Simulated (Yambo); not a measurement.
## Excitons in BN monolayer at +3 % biaxial strain

```
CELL_PARAMETERS angstrom
      2.58023     0.00000     0.00000
     -1.29012     2.23455     0.00000
      0.00000     0.00000    13.00000
ATOMIC_POSITIONS crystal
  B  0.00000 0.00000 0.00000
  N  0.33333 0.66667 0.00000
```

The PBEsol cell relaxed from Materials Project entry mp-685145 was given a biaxial strain of +3 % in the plane, and the atoms were relaxed again, with the Coulomb interaction truncated along z.

BSE in Yambo on PBEsol (pw.x of Quantum ESPRESSO, ONCV potentials, without SOC) bands: 30×30×1 mesh, 2 valence and 3 conduction bands, static screening with 17 bands and a 4 Ry block, scissor 2.55 eV, Tamm-Dancoff, stochastic integration of W near q = 0; field along x.

| state | energy (eV) | states within 2 meV | relative strength | class | main transitions |
|---|---|---|---|---|---|
| 1 | 4.95 | 2 | 1.00 | strong | VB → CB (100 %) |
| 2 | 5.81 | 2 | 0.23 | strong | VB → CB (100 %) |
| 3 | 5.88 | 1 | < 0.01 | dark | VB → CB (100 %) |
| 4 | 5.96 | 1 | < 0.01 | dark | VB → CB (100 %) |
| 5 | 6.06 | 2 | 0.04 | strong | VB → CB (100 %) |
| 6 | 6.22 | 1 | < 0.01 | dark | VB → CB (100 %) |

These are vertical excitations (zero momentum); the indirect quasiparticle gap, about 6.72 eV, is smaller than the direct one (6.98 eV on the GW mesh). The direct quasiparticle gap on this mesh is 6.98 eV; counted from there, state 1 is bound by 2.02 eV. Convergence with the mesh was not shown.

Spin singlets only. Strengths are relative to the strongest of the lowest states of this run; strong means a line over 3 % of the spectrum's maximum, dark under 0.03 %. Absolute energies carry the error of the G0W0 scissor, whose convergence isn't established.
